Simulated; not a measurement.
Starting cell, NbAs (NbAs type, space group I4_1md):

```xyz
4
Lattice="-1.7197 1.7197 5.7965 1.7197 -1.7197 5.7965 1.7197 1.7197 -5.7965" Properties=species:S:1:pos:R:3 pbc="T T T"
Nb     0.0000     0.0000    11.5784
Nb     0.0000     1.7197     2.8836
As     0.0000     0.0000     4.8373
As     1.7197     0.0000     1.9390
```

In each cell atom 3 (As, nearest neighbour Nb at 2.603 Å; its periodic images, 3.4 Å or more away, move with it) moves by s·(0.000, 0.661, -0.751) (towards the nearest neighbour), the rest being held.

Level of theory: PBEsol (plane waves to 420 eV, PAW, scalar-relativistic). k mesh 15×15×15 (Γ-centred), Fermi-Dirac smearing 0.05 eV. Energies are smeared free energies. Left out: 2 of 11 points, with atoms too close for the PAW data. With partly filled bands, energies and forces of such displacements shift with the k mesh and the smearing. At this level the bands of NbAs touch or barely overlap. NbAs is run without spin polarisation. NbAs was relaxed with its symmetry unable to fall. Relaxed NbAs has the space group of a phase filed in the COD or a table of measured cells, and wasn't matched to it further. ΔE is measured from the undisplaced structure. The last digit holds for this mesh only.

| s (Å) | ΔE (meV/cell) |
|---|---|
| -0.780 | 4362.1 |
| -0.624 | 2782.0 |
| -0.468 | 1540.4 |
| -0.312 | 672.0 |
| -0.156 | 166.3 |
| 0.000 | 0.0 |
| 0.156 | 176.9 |
| 0.312 | withheld |
| 0.468 | 1976.1 |

Task: Fit a polynomial form (powers 2, 3, 4) to the given rows and predict ΔE at s = 0.312.

Result: Least squares on the 8 given rows: ΔE = (7614)·s² + (2070)·s³ + (1949)·s⁴, in meV/cell with s in Å; root-mean-square residual 15.20 meV/cell. At 0.312 the fit gives 822.5 meV/cell; the calculation gives 775.5 meV/cell, so the interpolation is off by 47.0 (+6.1 %). The quadratic term alone would give 741.2 meV/cell.

(A displaced cell: forces are minus the slopes of the energy, force constants its curvatures, and phonons follow from these.)
